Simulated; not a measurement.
CaBr₂ (Pnnm), relaxed with PBE (plane waves, PAW): a = 6.711 Å, b = 6.966 Å, c = 4.385 Å, α = 90.00°, β = 90.00°, γ = 90.00°.

| Property | Result |
|---|---|
| gap (eV) | 4.55 |
| ΔH_f (eV/atom) | -2.05 |

### Question
The same phase is relaxed and computed with r²SCAN in the same code. What are the cell and these values now?

### Answer
a = 6.587 Å, b = 6.933 Å, c = 4.337 Å, α = β = γ = 90.00°.

- gap (eV) = 5.18
- ΔH_f (eV/atom) = -2.31

Standing as an ambient phase not checked: CaBr2, Pnnm (Ca on 2a, Br on 4g). All cells were relaxed under the symmetry of their starts (and spin orders); stability against distortions was not tested throughout. Spin–orbit coupling is left out wherever it is not named.

Potentials: the later of the program's two PAW sets.

The program is a plane-wave DFT code.

Formation energies count from the lowest solids of the elements computed at the same level, not from gases.
